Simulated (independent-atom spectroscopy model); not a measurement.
Simulated without chemical shifts from Dirac-Slater cross sections, dipole angular factors and TPP-2M paths; analyser transmission is flat. The TPP-2M gap parameter is set to 0, which shortens the paths if the solid is an insulator. Listed are full shells bound by more than 14 eV, with kinetic energy above 150 eV and area above 1 % of the strongest (a doublet is listed only if both partners pass the cuts on binding and kinetic energy, and then whole if its stronger partner passes 1 %); Auger lines and the 2s levels of N, O and F are left out, and shallow levels are bands in real solids. Conditions: photon energy 1253.6 eV, 90° between source and analyser; density 5.98 g/cm³.

Question: Every element of the compound shows at least one peak. Which elements are present, and in what ratio?

```tsv
binding energy (eV)	relative intensity
14.8	3.2
17.0	1.6
30.3	1.7
52.7	14.0
89.9	27.0
91.3	6.0
92.6	18.7
178.6	19.0
192.0	9.0
253.5	7.8
401.6	22.3
706.8	50.7
719.9	25.6
780.5	100.0
795.7	66.6
844.6	16.8
```

In this model the signal per atom, relative to the largest, is 1.00 for the peak at 780.5, 0.507 for the peak at 706.8, 0.134 for the peak at 401.6.

Answer: Ba₃Fe₃N₅. Assignments: 14.8 Ba 5p3/2, 17.0 Ba 5p1/2, 30.3 Ba 5s, 52.7 Fe 3p, 89.9 Ba 4d5/2, 91.3 Fe 3s, 92.6 Ba 4d3/2, 178.6 Ba 4p3/2, 192.0 Ba 4p1/2, 253.5 Ba 4s, 401.6 N 1s, 706.8 Fe 2p3/2, 719.9 Fe 2p1/2, 780.5 Ba 3d5/2, 795.7 Ba 3d3/2, 844.6 Fe 2s. Intensity over signal per atom gives Ba 100.0/1.00 ≈ 100, Fe 50.7/0.507 ≈ 100, N 22.3/0.134 ≈ 170, in the ratio 3 : 3 : 5.
